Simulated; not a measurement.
A distorted cell of hypothetical TlBr (zinc blende):

```yaml
crystal:
  lattice:
    - [0.00000, 3.71070, 3.26541]
    - [3.71070, 0.00000, 3.26541]
    - [3.71070, 3.71070, 0.00000]
  atoms:
    - { symbol: Br, position: [0.25000, 0.25000, 0.25000] }
    - { symbol: Tl, position: [0.00000, 0.00000, 0.00000] }
```

All values below come from PBEsol (plane waves to 420 eV, PAW, scalar-relativistic). k mesh 8×8×8 (Γ-centred), Fermi-Dirac smearing 0.05 eV. E stands for the smeared free energy. Stress and pressure are positive under compression. Spin-orbit coupling is left out, though Tl is heavy. TlBr was placed on the zincblende prototype; in this space group it isn't among the measured cells at hand, so it is a hypothetical phase, unless it forms under other conditions; the measured ambient cells at hand have space group No. 221. TlBr was relaxed with its symmetry unable to fall.

Give the stress tensor in GPa and the pressure.


```
   1.25     0.00     0.00
   0.00     1.25     0.00
   0.00     0.00     0.96
```
The pressure, a third of the trace, is 1.15 GPa.

It is the relaxed cell deformed to V/V₀ = 0.920, (c/a)/(c/a)₀ = 0.880, c along z, fractional positions held. What is its energy relative to the relaxed cell?

11.6 meV/atom.

(A scan under strain: stresses follow from slopes of the energy per volume, elastic moduli from its curvatures.)
